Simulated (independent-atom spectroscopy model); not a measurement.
Simulated ion backscattering from a thin film (Rutherford cross sections with L'Ecuyer screening, mean atomic weights, no energy loss or resonances); ideal resolution, and atoms about as light as the ion give no peak. Conditions: 2 MeV ⁴He ions, scattering angle 120°.

**Question.** Which composition gives this spectrum?

```csv
energy (keV),relative intensity
1300,11.9
1780,100.0
```

In this model the signal per atom, relative to the largest, is 0.0953 for the peak at 1300, 1.00 for the peak at 1780.

A. Si₂Rh₃
B. SiRh₂
C. Si₅Rh₄
D. Si₃Rh₅

**Answer.** C. Assignments: 1300 Si, 1780 Rh. Intensity over signal per atom gives Si 11.9/0.0953 ≈ 120, Rh 100.0/1.00 ≈ 100, in the ratio 5 : 4.
